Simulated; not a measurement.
Response of ZrZn to small distortions

```
Zr Zn
1.0
     3.32330    0.00000    0.00000
     0.00000    3.32330    0.00000
     0.00000    0.00000    3.32330
Zr Zn
1 1
Direct
  0.50000 0.50000 0.50000
  0.00000 0.00000 0.00000
```

Atoms are numbered in the order listed.

Conventional cell: a = 3.323 Å, b = 3.323 Å, c = 3.323 Å, α = 90.00°, β = 90.00°, γ = 90.00°. Zr (atom 1) has 8 Zn at 2.88 Å as nearest neighbours. Zn (atom 2) has 8 Zr at 2.88 Å as nearest neighbours.

Structure from Materials Project entry mp-570276 (possibly hypothetical), not relaxed further.

These are results of DFT, LDA, all-electron PAW with datasets made for the crystal, scalar-relativistic, not measurements.

Settings: a Γ-centred 10×10×10 k mesh, Fermi–Dirac smearing of 0.05 eV, cutoff 240 eV (chosen by the program for this cell), no spin polarisation.

The unchanged cell is at -6.52 GPa.

In a metal, stresses and small energies carry noise from the k mesh.

x, y and z are the Cartesian axes of the cell as listed; fractional coordinates follow a strain, and an engineering shear is twice the off-diagonal strain component.

Problem. With this change (xy engineering shear strain of -1 %), what becomes of the energy and stress?

Solution. Energy change under 1 meV/atom; stress change (xx, yy, zz, yz, xz, xy) 0.01, 0.01, 0.01, 0.00, 0.00, 0.66 GPa, compression positive.

Problem. With this change (xy engineering shear strain of -4 %), what becomes of the energy and stress?

Solution. Energy change +6 meV/atom; stress change (xx, yy, zz, yz, xz, xy) 0.14, 0.14, 0.15, 0.00, 0.00, 2.60 GPa, compression positive.

Problem. With this change (atom 2 (Zn) moved by (0.0000, 0.0000, 0.1200) Å), what becomes of the energy and stress and forces?

Solution. Energy change +13 meV/atom; stress change (xx, yy, zz, yz, xz, xy) 0.52, 0.52, 0.27, 0.00, 0.00, 0.00 GPa, compression positive; change of the force on Zn2 (0.000, 0.000, -0.444) eV/Å.

Problem. What force constant does this one finite step give for Zn2 along its displacement (all its periodic images move with it)?

Solution. k = −ΔF·u/|u|² = 3.70 eV/Å², so the force pulls the atom back.

Timing: 4 timed runs behind this (inputs of 2 atoms) took 12 to 29 s of wall time each, on one thread of Intel Xeon Platinum 8259CL (Skylake/Cascade Lake), where recorded. Launch command: `dft run input.yaml --threads 1 --pin off --max-ram 2048MiB --backend cpu --events-out ev --progress --plain --runs-dir out`. Some hosts were shared, and the program was a development build.
